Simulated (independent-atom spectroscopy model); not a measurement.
**X-ray reflectivity of Cr / InP / W / Si**

Calculated: specular X-ray reflectivity by Parratt recursion with Névot-Croce roughness and Henke factors; no beam divergence or background; θ is the grazing angle of incidence, not 2θ. Photon energy 8047.8 eV; layers from the top.

```csv
layer,density (g/cm³),thickness (nm),roughness of its top (nm)
Cr,6.74,3.7,0.12
InP,4.55,7.31,0.99
W,18.64,3.9,0.71
Si,2.33,substrate,0.77
```

```
θ (°)  log₁₀ R
  0.1    -0.03
 0.15    -0.04
  0.2    -0.06
 0.25    -0.09
  0.3    -0.15
 0.35    -0.32
  0.4    -0.92
 0.45    -0.75
  0.5    -0.50
 0.55    -0.55
  0.6    -0.76
 0.65    -1.18
  0.7    -1.61
 0.75    -1.49
  0.8    -1.38
 0.85    -1.46
  0.9    -1.73
 0.95    -2.24
    1    -3.18
 1.05    -3.12
  1.1    -2.79
 1.15    -2.84
  1.2    -3.12
 1.25    -3.38
  1.3    -3.31
 1.35    -3.26
  1.4    -3.44
 1.45    -4.03
  1.5    -4.65
 1.55    -3.72
  1.6    -3.39
 1.65    -3.34
  1.7    -3.48
 1.75    -3.86
  1.8    -4.59
 1.85    -4.57
  1.9    -4.08
 1.95    -3.91
    2    -3.95
 2.05    -4.11
  2.1    -4.34
 2.15    -4.48
  2.2    -4.48
 2.25    -4.46
  2.3    -4.48
 2.35    -4.51
  2.4    -4.53
 2.45    -4.55
  2.5    -4.58
 2.55    -4.65
  2.6    -4.74
 2.65    -4.81
  2.7    -4.82
 2.75    -4.81
  2.8    -4.81
 2.85    -4.85
  2.9    -4.91
 2.95    -4.97
    3    -5.01
 3.05    -5.03
```

The reflectivity stays below one half from 0.35° on. Away from its ends the grid shows 7 minima deeper than 0.02 in log₁₀ R, and log₁₀ R is -5.0 at 3.05°.
